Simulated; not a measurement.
# Profile along the Ga–Ga line in hypothetical Ga (space group Fmmm)

hypothetical Ga (space group Fmmm)

```
CELL_PARAMETERS angstrom
      0.00000     2.53017     5.12954
      1.37132     0.00000     5.12954
      1.37132     2.53017     0.00000
ATOMIC_POSITIONS crystal
  Ga 0.87095 0.87095 0.12905
  Ga 0.12905 0.12905 0.87095
```

Fields along a shortest Ga–Ga line of a (001) plane (2.74 Å), from Ga to Ga, interpolated on the slice's grid (step about 0.2 Å). These are r2SCAN+rVV10 (plane waves to 500 eV, PAW, scalar-relativistic) values and carry that method's errors. k mesh 20×20×20. Near the nuclei the fields are pseudised (PAW); where an atom keeps semicore shells as valence, they peak there. Ga was placed on the black-P prototype; in this space group it isn't among the measured cells at hand, so it is a hypothetical phase, unless it forms under other conditions. Ga was relaxed with its symmetry unable to fall. The relaxation of Ga began in Cmce and ended in this group.

| distance from Ga (Å) | valence electron density (e/Å³) | electron localisation function |
|---|---|---|
| 0.00 | 52.38 | x |
| 0.27 | 22.78 | x |
| 0.55 | 2.94 | 0.12 |
| 0.82 | 0.62 | 0.28 |
| 1.10 | 0.30 | 0.34 |
| 1.37 | 0.24 | 0.43 |
| 1.64 | 0.30 | 0.34 |
| 1.92 | 0.62 | 0.28 |
| 2.19 | 2.93 | 0.12 |
| 2.47 | 22.79 | x |
| 2.74 | 52.38 | x |

x: too close to a nucleus for the ELF to mean much.

Density on the Ga–Ga line (2.74 Å) at its midpoint: 0.24 e/Å³. ELF at that point: 0.4.
